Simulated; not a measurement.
## AuCu3-type GdSi₃

Level of theory: DFT, PBE, scalar-relativistic, collinear spin; plane waves to 420 eV with PAW datasets, Γ-centred 8×8×4 mesh, 0.05 eV Gaussian smearing; PAW files: the program's generated set soft_2.

```yaml
crystal:
  lattice:
    - [4.13976, 0.00000, 0.00000]
    - [0.00000, 4.13976, 0.00000]
    - [0.00000, 0.00000, 8.27952]
  atoms:
    - { symbol: Gd, position: [0.00000, 0.00000, 0.00000] }
    - { symbol: Si, position: [0.00000, 0.50000, 0.25000] }
    - { symbol: Si, position: [0.50000, 0.50000, 0.00000] }
    - { symbol: Si, position: [0.50000, 0.00000, 0.25000] }
    - { symbol: Gd, position: [0.00000, 0.00000, 0.50000] }
    - { symbol: Si, position: [0.00000, 0.50000, 0.75000] }
    - { symbol: Si, position: [0.50000, 0.50000, 0.50000] }
    - { symbol: Si, position: [0.50000, 0.00000, 0.75000] }
```

The cell came from substitution into a structure type; whether the compound takes it is for experiment to say.

Magnetic state: antiferromagnetic, site spin moments Gd 6.85, -6.85 μB.

The run above is the reference. The same cell was run again with other input settings; several of them aren't fit for production, so the rows show the settings' effect and aren't properties of the material.

```tsv
keys changed	outcome	ΔE (meV/atom)	P (GPa)	gap on the mesh (eV)	cell moment (μB)	largest force component (eV/Å)	SCF iterations	rough core-seconds	new warnings
none (reference)	converged	0.0	0.0	metal	0.00	0.000	–	–	–
hamiltonian.xc: "pbe" → "r2scan"	converged	–	0.1	metal	0.00	0.000	15	80	cutoff below recommended
scf.occupations.method: "gaussian" → "methfessel_paxton"; scf.occupations.width: 0.05 → 0.3	converged	-0.4	0.0	metal	0.00	0.000	12	40	–
hamiltonian.hubbard: {"sites": [{"species": "Gd", "l": "f", "u_eff": 8.0}], "double_counting": "amf"}; hamiltonian.pseudopotentials: {"kind": "nc"}	refused	–	–	–	–	–	0	0.1	–
basis.ecutwfc: 420 → "44.1 Ry"	converged	-0.5	0.0	metal	0.00	0.000	9	60	–
scf.lower_state_search: "light"; scf.n_extra_bands: 32	converged	0.0	0.0	metal	0.00	0.000	9	40	–
scf.lower_state_search: "light"	converged	0.0	0.0	metal	0.00	0.000	9	50	–
```

ΔE is the energy with the smearing extrapolated to zero. It is left out where the change alters the Hamiltonian or the spin treatment. The varied runs start from atomic densities (corrected by the program's trained start where that serves), with the default search for lower states unless a row changes it, while the reference went on from a saved state, so a magnet may end in another state whatever the setting.

**Question.** What happens with these changes: scf.occupations.method: "gaussian" → "cold"; scf.occupations.width: 0.05 → 0.2; kpoints.mp_grid.grid: [8, 8, 4] → [3, 3, 1]?

**Answer.** outcome converged, ΔE (meV/atom) 40.9, P (GPa) 1.4, gap on the mesh (eV) metal, cell moment (μB) 0.00, largest force component (eV/Å) 0.000, SCF iterations 12, rough core-seconds 5.

**Question.** What happens with these changes: kpoints.mp_grid.grid: [8, 8, 4] → [5, 5, 3]?

**Answer.** outcome converged, ΔE (meV/atom) 7.6, P (GPa) 0.3, gap on the mesh (eV) metal, cell moment (μB) 0.00, largest force component (eV/Å) 0.000, SCF iterations 10, rough core-seconds 15.

1 further run (cut off, refused for memory, with changed atoms or starts, or in doubt) is left out.

Of the reference: Without a U the 4f levels of Gd lie too near the Fermi level, so their share of the states there, and what hangs on it, is overstated. These numbers lack spin–orbit coupling. The run wasn't fully tested for a lower electronic state. Site moments are of spin, integrated over atomic spheres.

Hardware for the timed runs behind this: 2 threads of Arm Neoverse V1. The hosts were shared with other jobs. The program was a development build.
